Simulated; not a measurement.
A run. Input:

Input:
```yaml
crystal:
  lattice:
    - [3.2888110856, 0.0, 0.0]
    - [-1.6444055428, 2.8481939483, 0.0]
    - [0.0, 0.0, 5.0323086959]
  atoms:
    - { symbol: Mg, position: [0.3333333333, 0.6666666667, 0.0048548667] }
    - { symbol: Mg, position: [0.6666666667, 0.3333333333, 0.5048548667] }
    - { symbol: O, position: [0.3333333333, 0.6666666667, 0.3997451333] }
    - { symbol: O, position: [0.6666666667, 0.3333333333, 0.8997451333] }
kpoints:
  mp_grid: { grid: [10, 10, 6] }
hamiltonian:
  xc: r2scan
  pseudopotentials: { kind: paw }
scf:
  occupations: { method: gaussian, width: 0.01 }
relax:
  f_tol: 0.01
  max_steps: 60
  cell: { stress_tol: 0.03 }
output: { eigenvalues: true }
```

Output (shortened):

```
Pseudopotential: Mg, paw, valence charge 10
Pseudopotential: O, paw, valence charge 6
Functional definition: r2SCAN
Crystal: 4 atoms, lattice volume = 47.139 Å³
Basis set: ecut = 500 eV, 1153 PW (Γ), exchange–correlation on 96×96×160 points (64 copies of the dense FFT grid, shifted against one another)
Bands: 20, of which v1, the nominal top of the filled ones, is band 16 counted from 1 (15 counted from 0)
Symmetry: 12 space group operations
Space group: P63mc (ITA 186), of the structure as read, at distance tolerance 3.6e-5 Å
k-points: 56 of 600 (time reversal used)
SCF iter   1: F=—  HF=-4996.111967 eV  |F-HF|=—  |Δ(HF+E_count)|=         —  Δρ=8.50e-3  dr2=1.78e-2  dr2_τ=1.34e-1  ethr=1.77e-3  ⟨swp⟩=6.0  Hψ=5457  notcnv=0
preconditioner: auto → Resta (q_TF=auto, 2.558 Å⁻¹)
SCF iter   2: F=—  HF=-4996.213793 eV  |F-HF|=—  |Δ(HF+E_count)|=   1.02e-1  Δρ=4.28e-3  dr2=4.62e-3  dr2_τ=3.48e-4  ethr=5.57e-5  ⟨swp⟩=3.0  Hψ=2912  notcnv=0
SCF iter   3: F=—  HF=-4996.213765 eV  |F-HF|=—  |Δ(HF+E_count)|=   2.83e-5  Δρ=1.15e-3  dr2=2.73e-4  dr2_τ=2.86e-5  ethr=1.44e-5  ⟨swp⟩=3.0  Hψ=2240  notcnv=0
SCF iter   4: F=—  HF=-4996.213795 eV  |F-HF|=—  |Δ(HF+E_count)|=   3.05e-5  Δρ=2.78e-4  dr2=4.01e-5  dr2_τ=4.44e-6  ethr=8.53e-7  ⟨swp⟩=2.1  Hψ=1606  notcnv=0
SCF iter   5: F=—  HF=-4996.213786 eV  |F-HF|=—  |Δ(HF+E_count)|=   9.20e-6  Δρ=8.76e-5  dr2=2.30e-6  dr2_τ=3.29e-7  ethr=1.25e-7  ⟨swp⟩=2.0  Hψ=1544  notcnv=0
SCF iter   6: F=—  HF=-4996.213787 eV  |F-HF|=—  |Δ(HF+E_count)|=   1.48e-6  Δρ=2.06e-5  dr2=1.20e-7  dr2_τ=9.73e-9  ethr=7.20e-9  ⟨swp⟩=2.1  Hψ=1608  notcnv=0
SCF iter   7: F=-4996.213787 eV  HF=-4996.213787 eV  |F-HF|=9.70e-10  |Δ(HF+E_count)|=   4.20e-8  Δρ=4.53e-6  dr2=8.85e-9  dr2_τ=3.21e-10  ethr=3.13e-10  ⟨swp⟩=4.0  Hψ=3253  notcnv=0
SCF 1 converged in 7 iterations: F = -4996.213787 eV  dr2 = 8.85e-9
relax step   1: F+E_penalty+E_count = -4996.21378732 eV  Δ(F+E_penalty+E_count) = +0.000e0 eV  max|allowed force component| = 4.720e-4 eV/Å  Δτ_max = 0.0000 Å  P = +0.011 GPa  Ω = 47.139 Å³  (7 SCF iters, dr2 threshold 1.00e-7 eV, accepted)
Crystal: 4 atoms, lattice volume = 47.139 Å³
iter 1 solved again at ethr=2.03e-8 eV; its pass at ethr=3.10e-3 eV (dr2=6.50e-6 eV) is discarded
SCF iter   1: F=—  HF=-4996.213787 eV  |F-HF|=—  |Δ(HF+E_count)|=         —  Δρ=4.48e-6  dr2=9.70e-9  dr2_τ=3.67e-10  ethr=2.03e-8  ⟨swp⟩=3.9  Hψ=8376  notcnv=0
preconditioner: auto → Resta (q_TF=auto, 2.558 Å⁻¹)
SCF iter   2: F=—  HF=-4996.213787 eV  |F-HF|=—  |Δ(HF+E_count)|=   4.14e-7  Δρ=3.06e-6  dr2=1.90e-9  dr2_τ=4.58e-10  ethr=3.03e-11  ⟨swp⟩=2.1  Hψ=2000  notcnv=0
SCF iter   3: F=—  HF=-4996.213787 eV  |F-HF|=—  |Δ(HF+E_count)|=  6.78e-10  Δρ=1.03e-6  dr2=4.50e-10  dr2_τ=4.27e-11  ethr=5.92e-12  ⟨swp⟩=2.2  Hψ=2026  notcnv=0
SCF iter   4: F=—  HF=-4996.213787 eV  |F-HF|=—  |Δ(HF+E_count)|=  1.66e-10  Δρ=2.24e-7  dr2=1.66e-11  dr2_τ=1.38e-12  ethr=1.41e-12  ⟨swp⟩=2.0  Hψ=1461  notcnv=0
SCF iter   5: F=-4996.213787 eV  HF=-4996.213787 eV  |F-HF|=9.09e-13  |Δ(HF+E_count)|=  1.18e-11  Δρ=3.37e-8  dr2=4.31e-13  dr2_τ=9.51e-14  ethr=1.00e-12  ⟨swp⟩=5.9  Hψ=4552  notcnv=0
SCF 2 converged in 5 iterations: F = -4996.213787 eV  dr2 = 4.31e-13
relax step   2: F+E_penalty+E_count = -4996.21378733 eV  Δ(F+E_penalty+E_count) = -3.208e-9 eV  max|allowed force component| = 4.628e-4 eV/Å  Δτ_max = 0.0000 Å  P = +0.011 GPa  Ω = 47.139 Å³  stress off target by 1.51e-2 GPa  SCF on the basis re-selected at …
basis re-selected at this cell: Δ(F+E_penalty+E_count) = -3.208e-9 eV, ΔP =  0.000 GPa vs the last step
the relaxation is at rest under the 12 symmetry operations that the run kept from its start: a minimum is not shown …
SCF converged after 5 iterations
Stability not checked: this state was not tested for a lower state beside it, because too few of the mixer's solves of this state at the end of the SCF gave a …
Free energy (F): -4996.213787 eV
Harris-Foulkes:  -4996.213787 eV  (|F-HF|=9.09e-13)
Internal energy: -4996.213787 eV  (E = F + TS)
E sigma→0 (E₀):  -4996.213787 eV
Fermi energy:    6.701939 eV
--- Per-component energies (eV) ---
  E_band       = -707.000108
  E_kinetic    = 510.075534
  E_local      = -3735.001699  (includes V_loc(G=0)·N_el)
  E_nonlocal   = 285.543001
  E_hartree    = 1333.431796
  E_xc         = -204.943555
  E_vxc        = -296.318796  (∫ρ·V_xc dr)
  E_paw        = -911.360793  (= ΣΔE_a)
  E_vpaw       = -157.748227  (= ΣTr[D̂ρ^β])
  E_aug_tail   = 0.002052  (compensation charges beyond the density's cutoff)
  E_vtau       = 19.584451  (kinetic-family band-sum trace: ∫τ·v_τ [+ j·A + Jᵃ·Aᵃ] dr)
  E_ewald      = -2273.843824
  E_core_change = -0.116298  (= ΣΔE_core)
  E_smearing   =  0.000000  (= −TS)
  E_closure    = 0.000000  (closes the sum)
  Σ components = -4996.213787   (vs F -4996.213787, Δ=0.00e0)
  [band-id]    e_kinetic+e_local+e_nonlocal+2·e_hartree+e_vxc+e_vpaw+e_augmentation_tail+e_vtau = -707.000092   (vs E_band -707.000108, Δ=1.60e-5)
--- Forces (eV/Å), atoms counted from 1 ---
  atom   1  Mg     0.00000000     0.00000000    -0.00043573
  atom   2  Mg     0.00000000     0.00000000    -0.00043573
  atom   3  O      0.00000000     0.00000000     0.00048989
  atom   4  O      0.00000000     0.00000000     0.00048989
  max |Σ_I F_I| component: 1.08e-4 eV/Å
--- Stress (GPa, compression-positive) ---
        0.008631       0.000000       0.000000
        0.000000       0.008631       0.000000
        0.000000       0.000000       0.015101
  P = ⅓ Tr σ = 0.0108 GPa (0.108 kbar)
--- Band table (eV; the first three rows and the last of 56) ---
  k-point 0: bands = ["-69.7494", "-69.7454", "-34.9074", "-34.8585", "-34.8500", "-34.8500", "-34.8416", "-34.8416", "-12.5669", "-11.7853", "1.3642", "3.9042", "3.9042", "4.2146", "4.2146", "4.5918", "8.8121", "14.0527", "15.7684", "19.8431"]
  k-point 1: bands = ["-69.7492", "-69.7457", "-34.9042", "-34.8618", "-34.8495", "-34.8495", "-34.8422", "-34.8422", "-12.5174", "-11.8408", "1.5160", "3.9242", "3.9242", "4.1930", "4.1930", "4.2301", "9.2301", "13.4953", "16.3434", "19.8624"]
  k-point 2: bands = ["-69.7484", "-69.7464", "-34.8953", "-34.8709", "-34.8479", "-34.8479", "-34.8437", "-34.8437", "-12.3800", "-11.9897", "1.9549", "3.4511", "3.9794", "3.9794", "4.1345", "4.1345", "10.1858", "12.4646", "17.4601", "19.9987"]
  k-point 55: bands = ["-69.7457", "-69.7457", "-34.8925", "-34.8925", "-34.8615", "-34.8615", "-34.8575", "-34.8575", "-11.7420", "-11.7420", "1.9753", "1.9753", "2.6602", "2.6602", "4.2129", "4.2129", "13.7269", "13.7269", "15.5997", "15.5997"]
--- Relaxed structure (1 steps of the walk, 1 accepted, 1 SCFs on fresh bases) ---
  F+E_penalty+E_count = -4996.21378733 eV   max|allowed force component| = 4.628e-4 eV/Å   (the final SCF, on the basis selected at the relaxed cell)
  cell:  # Å, volume = 47.1385 Å³
    - [3.288811085555268, 0.0, 0.0]
    - [-1.644405542777634, 2.848193948338739, 0.0]
    - [0.0, 0.0, 5.0323086959]
  atoms:
    - { symbol: Mg, position: [0.3333333333333333, 0.6666666666666666, 0.0048548667] }
    - { symbol: Mg, position: [0.6666666666666666, 0.3333333333333333, 0.5048548667] }
    - { symbol: O, position: [0.3333333333333333, 0.6666666666666666, 0.39974513330000006] }
    - { symbol: O, position: [0.6666666666666666, 0.3333333333333333, 0.8997451333] }
```

Cost: around 23 core-seconds (rough) on shared cores.

Space group P6_3mc (wurtzite). The first step of the workflow began from a Materials Project structure, measured or hypothetical; the Crystallography Open Database copy checked does not list it. It is not the phase usual at ambient conditions (space group No. 225). The r²SCAN relaxation kept the symmetry of its start; its stability against distortions is not shown here.

Potentials: the later of the program's two PAW sets.

The program is a plane-wave DFT code.
